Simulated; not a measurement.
Computed with an electronic-structure code, DFT PBE, scalar-relativistic, plane waves, PAW. All cells share a 420 eV cutoff and Γ-centred k meshes spaced at most about 0.3 Å⁻¹ (2π included). No spin polarisation.

These are static total energies at zero pressure.

Two forms of CsTaO2 were relaxed alike.

A.

```cif
data_structure
_symmetry_space_group_name_H-M 'P4/mmm'
_symmetry_Int_Tables_number 123
_cell_length_a 3.9481
_cell_length_b 3.9481
_cell_length_c 5.8094
_cell_angle_alpha 90.000
_cell_angle_beta 90.000
_cell_angle_gamma 90.000
_cell_volume 90.56
loop_
_atom_site_label
_atom_site_type_symbol
_atom_site_symmetry_multiplicity
_atom_site_Wyckoff_symbol
_atom_site_fract_x
_atom_site_fract_y
_atom_site_fract_z
_atom_site_occupancy
Cs1 Cs 1 d 0.50000 0.50000 0.50000 1
Ta1 Ta 1 a 0.00000 0.00000 0.00000 1
O1 O 2 f 0.50000 0.00000 0.00000 1
```

B.

```cif
data_structure
_symmetry_space_group_name_H-M 'P-4m2'
_symmetry_Int_Tables_number 115
_cell_length_a 3.8537
_cell_length_b 3.8537
_cell_length_c 6.0760
_cell_angle_alpha 90.000
_cell_angle_beta 90.000
_cell_angle_gamma 90.000
_cell_volume 90.23
loop_
_atom_site_label
_atom_site_type_symbol
_atom_site_symmetry_multiplicity
_atom_site_Wyckoff_symbol
_atom_site_fract_x
_atom_site_fract_y
_atom_site_fract_z
_atom_site_occupancy
Cs1 Cs 1 c 0.50000 0.50000 0.50000 1
Ta1 Ta 1 a 0.00000 0.00000 0.00000 1
O1 O 2 g 0.00000 0.50000 0.94092 1
```

Problem. Which is lower in energy, and by how much?

Solution. B is lower, by 35 meV/atom. The two are nearly one structure: a small distortion parts them. A has space group P4/mmm (No. 123), 22.6 Å³/atom and a gap of 0.43 eV on its mesh; B has space group P-4m2 (No. 115), 22.6 Å³/atom and a gap of 0.39 eV. Counting O atoms around Cs and Ta (those within 1.25 times the shortest such distance or 1.15 times the sum of covalent radii; a plus sign parts nearer from farther groups), A has Cs 8, Ta 4 and B has Cs 4+4, Ta 4. In A, around Cs lie 8 O at 3.51 Å, 4 Cs at 3.95 Å and 8 Ta at 4.03 Å; Ta is surrounded by 4 O at 1.97 Å, 4 Ta at 3.95 Å and 8 Cs at 4.03 Å; around O lie 2 Ta at 1.97 Å, 4 O at 2.79 Å and 4 Cs at 3.51 Å. In B, Cs is surrounded by 4 O at 3.30 Å, 4 Cs at 3.85 Å, 4 O at 3.91 Å and 8 Ta at 4.08 Å; around Ta lie 4 O at 1.96 Å, 4 Ta at 3.85 Å and 8 Cs at 4.08 Å; around O lie 2 Ta at 1.96 Å, 4 O at 2.82 Å and 2 Cs at 3.30 Å. Origin: A, invented; B, invented, then shaken at random and relaxed again. Shaken at random and relaxed again, A falls into B, 35 meV/atom lower, so it is a saddle point or a shallow minimum.

These runs have no spin–orbit coupling, which can matter for Ta. Kohn–Sham gaps at this level usually fall short of measured ones. Cells without such a test can be saddle points.
